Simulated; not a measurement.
**MgB₂: from a starting cell to a relaxed one**

The start is a randomly generated symmetric cell of MgB2 (space group No. 140). The cell and all atomic positions are relaxed at zero pressure with PBE (plane waves to 420 eV, PAW, scalar-relativistic). The first steps use a coarse 9×9×9 k-mesh.

Starting cell:
```
MgB2
1.0
   -1.75333     1.75333     5.93434
    1.75333    -1.75333     5.93434
    1.75333     1.75333    -5.93434
B Mg
4 2
Direct
  0.69249   0.19249   0.88499
  0.30751   0.80751   0.11501
  0.80751   0.69249   0.50000
  0.19249   0.30751   0.50000
  0.75000   0.25000   0.50000
  0.25000   0.75000   0.50000
```

**Question.** Which atoms feel the largest initial force, and how large is it?

**Answer.** About 2.0 eV/Å, on B1, B2, B3, B4 (atoms numbered as listed).

**Question.** How does the volume change?

**Answer.** -5.4 %, from 12.16 to 11.51 Å³/atom.

**Question.** How do the shortest distances between atoms change?

**Answer.** The closest pairs of elements (up to four, under 3.6 Å), start → end: B–B 1.80 → 1.73 Å; Mg–Mg 2.48 → 2.50 Å; B–Mg 3.12 → 2.90 Å.

**Question.** Is the relaxed structure metallic? Give its gap.

**Answer.** No gap (metallic).

**Question.** What does it relax into? Give the structure.

**Answer.** 
```cif
data_B8Mg4
_chemical_formula_sum 'B8 Mg4'
_space_group_name_H-M_alt 'I4/mcm'
_space_group_IT_number 140
_space_group_name_Hall '-I 4 2c'
_cell_length_a 3.53031
_cell_length_b 3.53031
_cell_length_c 11.08366
_cell_angle_alpha 90.000
_cell_angle_beta 90.000
_cell_angle_gamma 90.000
loop_
_atom_site_label
_atom_site_type_symbol
_atom_site_symmetry_multiplicity
_atom_site_Wyckoff_symbol
_atom_site_fract_x
_atom_site_fract_y
_atom_site_fract_z
_atom_site_occupancy
B1 B 8 h 0.32715 0.17285 0.00000 1
Mg1 Mg 4 b 0.00000 0.50000 0.25000 1
```
(The calculation used a cell of 6 atoms; values per cell refer to that cell.)

The space group stays I4/mcm (No. 140) (the run could not lower it), with 6 atoms in the primitive cell. Final values are on a 18×18×18 k-mesh of the relaxed cell. No spin polarisation in the result.

The run could not lose the symmetry of its start, so the end can be a saddle point.

The relaxed structure here is a generated cell of MgB2: the first start was made by a random draw of sites in a space group, and the end was not matched to a known phase here, so it may be hypothetical. Known forms of MgB2 include space group No. 191.
